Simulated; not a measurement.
LaScO₃ in space group Pnma (No. 62; La on 4c, O on 8d, Sc on 4b, O on 4c) at seven volumes, DFT-PBEsol with PAW potentials, shape and atoms relaxed at each. One row is withheld.

```tsv
V (Å³/atom)	P (GPa)	gap on the k-mesh (eV)
11.890	?	?
12.281	11.75	4.00
12.673	5.41	3.97
13.065	0.00	3.93
13.457	-4.62	3.88
13.849	-8.53	3.84
14.241	-11.82	3.78
```

Q: Fit the shown pressures and predict the withheld one.

A: Third-order Birch–Murnaghan: P = (3/2)B₀(x^(7/2) − x^(5/2))[1 + (3/4)(B′ − 4)(x − 1)] with x = (V₀/V)^(2/3). Least squares on the six rows gives V₀ = 13.064 Å³/atom, B₀ = 165.9 GPa, B′ = 4.42. At V = 11.890, x = 1.0648 and P = 19.25 GPa. The run itself gave 19.19 GPa.

Q: Do the same for the gap.

A: A parabola in y = ln(V/V₀) gives E_g = 3.93 + (-1.4)y + (-4)y² eV; at y = -0.0942 that is 4.03 eV. The run gave 4.02 eV.

Symmetry was held in the PBEsol relaxation. No spin polarisation was allowed. Spin–orbit coupling is left out wherever it is not named.

Potentials: the later of the program's two PAW sets.
